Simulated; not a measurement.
FeBiO₃:
```xyz
10
Lattice="-2.8673 3.6948 2.9915 2.8673 -3.6948 2.9915 2.8673 3.6948 -2.9915" Properties=species:S:1:pos:R:3 pbc="T T T"
Bi     0.0000     5.5422     0.6812
Fe     2.8673     0.0000     0.2712
O      2.8673     1.8474    -0.1373
O      1.3216     3.6948     1.3767
O      1.5458     0.0000     4.3682
Bi     0.0000     1.8474     0.6812
Fe     0.0000     0.0000     3.2627
O      0.0000     1.8474     2.8542
O      1.3216     0.0000     1.3767
O      4.4131     0.0000     1.3767
```
The run is spin-polarised; directions of the spins, atom by atom: 0 ↑ 0 0 0 0 ↓ 0 0 0.

Cartesian axes are those of the cell as given.

**Question.** Give the high-frequency dielectric tensor and the Born effective charge tensors of the independent atoms from DFPT, the unnamed program at the PBEsol level (PAW).

**Answer.** 
ε∞:
```
12.0  0.00  0.00
0.00  17.2  0.00
0.00  0.00  9.10
```
Z* of atom 1 (Bi), rows: field, columns: displacement, in e:
```
4.35  0.00  0.00
0.00  5.86  0.00
0.00  0.00  3.40
```
Z* of atom 2 (Fe), rows: field, columns: displacement, in e:
```
4.49  0.00  0.00
0.00  3.84  0.00
0.00  0.00  3.05
```
Z* of atom 3 (O), rows: field, columns: displacement, in e:
```
-1.66   0.00   0.00
 0.00  -3.29   0.00
 0.00   0.00  -2.48
```
Z* of atom 4 (O), rows: field, columns: displacement, in e:
```
-3.59   0.00   0.53
 0.00  -3.20   0.00
 0.55   0.00  -1.99
```

Space group Amm2. The start of the workflow was typed in or built on a structure type; neither database checked (COD, Materials Project) lists it. It is not the phase usual at ambient conditions (space group No. 161). Symmetry was held in the PBEsol relaxation, as lowered by the spin order; its stability against distortions is not shown here. Magnetic state: antiferromagnetic, chosen from 5 collinear starts compared on coarse meshes (ties went to the first, and starts can fall back to one state), not a proven ground state. No Hubbard U is applied. Scalar-relativistic: spin–orbit coupling is off unless named, which matters more the heavier the elements.

Potentials: the earlier of the program's two PAW sets. The files were generated under PBE; for other functionals the program regenerates the frozen cores, and for LDA and PBEsol the local potential too.
